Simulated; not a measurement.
GaFe3:
```yaml
crystal:
  lattice:
    - [3.64097, 0.00000, 0.00000]
    - [0.00000, 3.64097, 0.00000]
    - [0.00000, 0.00000, 3.64097]
  atoms:
    - { symbol: Ga, position: [0.00000, 0.00000, 0.00000] }
    - { symbol: Fe, position: [0.00000, 0.50000, 0.50000] }
    - { symbol: Fe, position: [0.50000, 0.00000, 0.50000] }
    - { symbol: Fe, position: [0.50000, 0.50000, 0.00000] }
```

Relaxed with r²SCAN. The run started spin-polarised and ended ferromagnetic, with 7.26 μB per cell. Special points in fractions of this cell's reciprocal vectors: Γ (0.000, 0.000, 0.000); X (0.000, 0.500, 0.000); M (0.500, 0.500, 0.000); R (0.500, 0.500, 0.500).

List the band energies nearest the Fermi level at these points for r²SCAN in a plane-wave PAW code.

In eV from the Fermi level; about four levels below and three above (degenerate sets whole), none deeper than 8.9 eV; … stands for higher levels left out; points with the same levels are listed once.

| k | below | above |
|---|---|---|
| Γ ↑ | -1.36 -0.74 -0.74 -0.74 | 0.36 0.36 0.36 |
| X ↑ | -2.28 -2.28 -1.89 -0.73 | 4.82 4.82 6.26 6.26 |
| M ↑ | -2.39 -1.79 -1.69 -1.66 | 0.18 0.18 7.25 |
| R ↑ | -1.09 -1.09 -1.09 -0.33 | 1.28 … |
| Γ ↓ | -2.39 -2.39 -2.09 -2.09 -2.09 | 0.02 0.02 0.02 |
| X ↓ | -1.77 -1.09 -0.74 -0.74 | 0.25 0.77 0.95 0.95 |
| M ↓ | -1.07 -1.07 -0.50 -0.50 | 0.69 1.08 1.32 1.32 |
| R ↓ | -0.82 -0.32 -0.32 -0.32 | 1.72 1.72 1.72 |

Space group Pm-3m (Cu3Au type). The workflow started from a Materials Project entry (that database holds measured and hypothetical structures alike); the Crystallography Open Database files this formula in space group No. 221, but the cells were not matched. Its standing as an ambient phase is unchecked. Symmetry was held in the r²SCAN relaxation; whether a distortion lowers the energy is not shown. Magnetic state: ferromagnetic, chosen from 4 collinear starts compared on coarse meshes (ties went to the first, and starts can fall back to one state), not a proven ground state. Other orbital occupations within this spin state were not tried. Spin–orbit coupling is left out wherever it is not named.

Potentials: the later of the program's two PAW sets.
